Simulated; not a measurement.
The relaxed structure here is a generated cell of FeS2: the first start was made by placing the elements on the sites of a structure type, and the end was not matched to a known phase here, so it may be hypothetical. Known forms of FeS2 include space group No. 205.

A relaxed structure of FeS2. All values below come from PBE (plane waves to 420 eV, PAW, scalar-relativistic).

```
CELL_PARAMETERS angstrom
     -2.77140     2.77140     2.99671
      2.77140    -2.77140     2.99671
      2.77140     2.77140    -2.99671
ATOMIC_POSITIONS crystal
  S  0.13506 0.63506 0.77012
  S  0.36494 0.13506 0.50000
  S  0.63506 0.86494 0.50000
  S  0.86494 0.36494 0.22988
  Fe 0.75000 0.75000 0.00000
  Fe 0.25000 0.25000 0.00000
```

Task: Determine the symmetry and give the standard cell with its independent sites.

Result: Space group I4/mcm (No. 140); a = b = 5.5428 Å, c = 5.9934 Å, α = β = γ = 90.00°

| atom | site | symmetry | x | y | z |
|---|---|---|---|---|---|
| S | 8h | m.2m | 0.1351 | 0.3649 | 0.0000 |
| Fe | 4a | 422 | 0.0000 | 0.0000 | 0.2500 |

Task: Give the shortest distances between elements (the closest pairs, up to four, under 3.6 Å).

Result: S–S 2.12 Å; Fe–S 2.63 Å; Fe–Fe 3.00 Å.

| Property | Result |
|---|---|
| Volume per atom | 15.34 Å³ |
| Band gap | zero (metallic) |
| Density of states at the Fermi level | about 0.92 states/eV/atom (0.05 eV Fermi–Dirac broadening, 12×12×12 k-mesh) |
| Magnetic moment | net 1.21 μB/atom, ferromagnetic |

The relaxed cell holds bonded S–S pairs (2.12 Å). Spin state reached: ferromagnetic (net 1.21 μB/atom), from parallel starting moments; other spin orders were not run from this start.

The run could not lose the symmetry of its start: the end is stationary, and may be a saddle point rather than a minimum.
